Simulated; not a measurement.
# One structure type (R-3m), one member withheld

Computed with DFT, PBEsol, all-electron LAPW, scalar-relativistic.

All cells have space group R-3m and are held fixed (conventional cell and sites). Prototypes and MP cells are computed structures that needn't be known or stable phases of these compounds. Gaps are the smallest over the k mesh and a high-symmetry path; Bader charges come from PAW runs of the same cells. Open d or f shells run without spin or U come out metallic where the real compound may not be. Semilocal functionals give too small gaps and can close them; gaps under 0.4 eV may also close off the mesh.

Spin–orbit coupling is left out, though it moves levels of the heavy atoms by tenths of an eV or more.

YCl: a = 3.75 Å, b = 3.75 Å, c = 27.53 Å, α = 90.00°, β = 90.00°, γ = 120.00°; Y 6c (0.000 0.000 0.217), Cl 6c (0.333 0.667 0.055); 8×8×8 mesh, smearing 0.02 eV, COD 4344519, reported
LaCl: a = 4.10 Å, b = 4.10 Å, c = 27.60 Å, α = 90.00°, β = 90.00°, γ = 120.00°; La 6c (0.000 0.000 0.221), Cl 6c (0.333 0.667 0.051); 8×8×8 mesh, smearing 0.03 eV, COD 4344186, reported
ScCl: a = 3.47 Å, b = 3.47 Å, c = 26.71 Å, α = 90.00°, β = 90.00°, γ = 120.00°; Sc 6c (0.333 0.667 0.880), Cl 6c (0.667 0.333 0.725); 10×10×10 mesh, smearing 0.02 eV, COD 4343683, reported

```csv
compound,P (GPa),gap (eV),Bader charges (e)
YCl,-0.7,none,"Y +0.79, Cl -0.79"
LaCl,-1.6,none,"La +0.75, Cl -0.75"
```

Predict the row of ScCl (no spin polarisation).

P (GPa): -1.7, gap (eV): none, Bader charges (e): Sc +0.75, Cl -0.75.

Time and hardware: 6 timed runs behind this (inputs of 4 atoms) needed 48 s to 2.5 min of wall time each (median 85 s), on one thread of Arm Neoverse V2 or Intel Xeon Platinum 8259CL (Skylake/Cascade Lake). Launch command: `dft run input.yaml --threads 1 --pin off --max-ram 4096MiB --backend cpu --events-out ev --progress --plain --runs-dir out`. The hosts were shared, so the times are rough. The program was a development build.
